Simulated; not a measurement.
According to DFT-r²SCAN with PAW potentials, NiO in the nearly rock salt structure (R-3m) relaxes to a = 2.949 Å, c = 7.193 Å. Ni has 6 nearest neighbours from 2.08 Å (octahedral); O has 6 nearest neighbours from 2.08 Å (octahedral). Its formation energy from the elements is -1148 meV/atom, with no fitted shifts.

The Kohn–Sham gap is 2.39 eV (indirect). The electron mass is 0.97, 1.1, 1.2 mₑ (principal values). The hole mass is 0.77, 0.91, 6.8 mₑ (principal values). The magnetic state found is antiferromagnetic.

An equation-of-state fit gives a bulk modulus of 217 GPa. Bader charges are Ni +1.25, O -1.25 e.

The cell lies within 0.08 Å of space group Fm-3m (rock salt), so the lower symmetry may be a remainder of the relaxation or due to the spin order. The cell was relaxed with r²SCAN under the symmetry of its start, as lowered by the spin order. Spin order of the final state: antiferromagnetic, chosen from 5 collinear starts compared on coarse meshes (ties went to the first, and starts can fall back to one state), not a proven ground state. Textbook magnetic order: antiferromagnetic. Other orbital occupations within this spin state were not tried. No Hubbard U is applied. The references are the lowest solids computed at this level, not always the standard phases (solids in place of the gases).

Potentials: the earlier of the program's two PAW sets. The files were generated under PBE; for other functionals the program regenerates the frozen cores, and for LDA and PBEsol the local potential too.
